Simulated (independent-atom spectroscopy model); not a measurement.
## X-ray fluorescence of Sr₃V₂O₈

Material: Sr₃V₂O₈, density 4.463 g/cm³ (from a cell in the Crystallography Open Database). Calculated with the Sherman equation for a thick sample under monochromatic light: primary fluorescence only, ideal detector. Only a fixed set of main lines is modelled (Kα, Kβ; from Sc Lℓ, Lη, Lα, Lβ1-4,6,15, Lγ1-3; from Gd Mα and Mβ, which are rough), and Siegbahn partners within 80 eV are merged at their weighted mean. Lines under 1 keV or 0.3 % are left out.

Input settings:

```yaml
task: "xrf"
elements: ["Sr", "V", "O"]
counts: [3, 2, 8]
density: 4.463   # g/cm^3
photon_energy: 15.0   # keV
incidence_angle: 90   # deg
take_off_angle: 30   # deg
```

Conditions: 15 keV photons, incidence 90°, take-off 30° from the surface.

```tsv
energy (keV)	assignment	relative intensity	depth (μm)
1.806	Sr Lα1,2	2.1	1.1
1.872	Sr Lβ1	1.1	1.2
4.950	V Kα1,2	100.0	4.2
5.427	V Kβ1,3	16.7	5.4
```

The depth is the 1/e sampling depth of each line in this geometry.

Q: How do the shares of the listed intensity compare with the atomic fractions?

A: V: 97.3 % of the intensity, 15.4 % of the atoms; Sr: 2.7 % of the intensity, 23.1 % of the atoms. Excitation, fluorescence yield and absorption in the matrix differ from line to line. No peak is listed for O (not excited, outside the range or under the cut).
